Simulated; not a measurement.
ZnS:
```xyz
4
Lattice="3.5649 0.0000 0.0000 -1.7825 3.0873 0.0000 0.0000 0.0000 5.8165" Properties=species:S:1:pos:R:3 pbc="T T T"
Zn     0.0000     0.0000     0.0000
Zn     0.0000     0.0000     2.9082
S      0.0000     2.0582     1.4541
S      1.7825     1.0291     4.3624
```

Relaxed with PBEsol. Independent-particle spectrum: no excitons, no local fields, no scissors shift; 0.1 eV broadening; ε₁ of the summed bands alone.

### Question
Tabulate the dielectric function from PBEsol in a plane-wave PAW code.

### Answer


| E (eV) | ε₁ xx | ε₂ xx | ε₁ zz | ε₂ zz |
|---|---|---|---|---|
| 0.0 | 10.99 | 0.00 | 12.11 | 0.00 |
| 0.3 | 11.05 | 0.00 | 12.18 | 0.00 |
| 0.6 | 11.24 | 0.00 | 12.40 | 0.00 |
| 0.9 | 11.58 | 0.00 | 12.80 | 0.00 |
| 1.2 | 12.13 | 0.00 | 13.43 | 0.00 |
| 1.5 | 13.01 | 0.00 | 14.42 | 0.00 |
| 1.8 | 14.59 | 0.02 | 16.04 | 0.00 |
| 2.1 | 18.86 | 1.27 | 19.35 | 0.04 |
| 2.4 | 20.63 | 9.01 | 26.25 | 5.55 |
| 2.7 | 12.08 | 12.33 | 26.52 | 21.06 |
| 3.0 | 9.46 | 8.92 | 8.11 | 19.57 |
| 3.3 | 12.05 | 8.55 | 7.89 | 16.28 |
| 3.6 | 11.07 | 11.04 | 4.74 | 16.07 |
| 3.9 | 10.81 | 11.21 | 4.35 | 12.67 |
| 4.2 | 9.90 | 14.38 | 4.24 | 15.89 |
| 4.5 | 7.70 | 16.76 | -1.34 | 12.79 |
| 4.8 | -1.65 | 17.35 | -0.34 | 7.88 |
| 5.1 | -1.37 | 9.03 | 2.14 | 7.09 |
| 5.4 | 2.23 | 8.31 | 4.08 | 7.26 |
| 5.7 | 4.21 | 10.44 | 5.44 | 11.35 |
| 6.0 | -0.76 | 14.44 | 1.58 | 12.19 |
| 6.3 | -1.68 | 8.86 | 0.71 | 11.82 |
| 6.6 | 0.14 | 9.60 | -2.17 | 12.42 |
| 6.9 | -1.13 | 9.34 | -2.79 | 9.35 |
| 7.2 | -2.71 | 8.98 | -3.39 | 9.13 |
| 7.5 | -3.08 | 7.78 | -4.13 | 7.52 |
| 7.8 | -3.73 | 6.62 | -4.50 | 6.05 |
| 8.1 | -3.35 | 6.06 | -3.75 | 4.92 |
| 8.4 | -3.65 | 4.94 | -3.21 | 4.54 |
| 8.7 | -3.14 | 4.56 | -3.11 | 4.46 |
| 9.0 | -3.20 | 4.15 | -3.17 | 3.59 |
| 9.3 | -3.11 | 3.43 | -2.74 | 3.70 |
| 9.6 | -2.77 | 3.10 | -2.71 | 3.05 |
| 9.9 | -2.56 | 2.86 | -2.42 | 2.81 |
| 10.2 | -2.44 | 2.62 | -2.29 | 2.92 |
| 10.5 | -2.55 | 2.40 | -2.57 | 2.49 |
| 10.8 | -2.22 | 1.90 | -2.42 | 2.11 |
| 11.1 | -1.95 | 1.74 | -2.13 | 1.71 |
| 11.4 | -1.75 | 1.59 | -1.84 | 1.53 |
| 11.7 | -1.46 | 1.54 | -1.54 | 1.49 |
| 12.0 | -1.42 | 1.61 | -1.41 | 1.50 |

### Question
From ε at 3.7 eV (xx: 10.58 + 11.04i), find n, k, the normal reflectivity and the absorption coefficient.

### Answer
n = 3.60, k = 1.535, R = 39 %, α = 2kE/ħc = 580000 cm⁻¹.

With all bands, ε∞ without local fields is 11.1 (xx = yy), 12.2 (zz). DFPT, with local fields, gives 10.6 (xx = yy), 11.6 (zz).

Space group P6_3/mmc (NiAs type). The start of the workflow was typed in or built on a structure type; neither database checked (COD, Materials Project) lists it. It is not the phase usual at ambient conditions (space group No. 186, 216). The cell was relaxed with PBEsol under the symmetry of its start; phonons on a q-mesh show weakly imaginary modes.

Potentials: the earlier of the program's two PAW sets. The files were generated under PBE; for other functionals the program regenerates the frozen cores, and for LDA and PBEsol the local potential too.
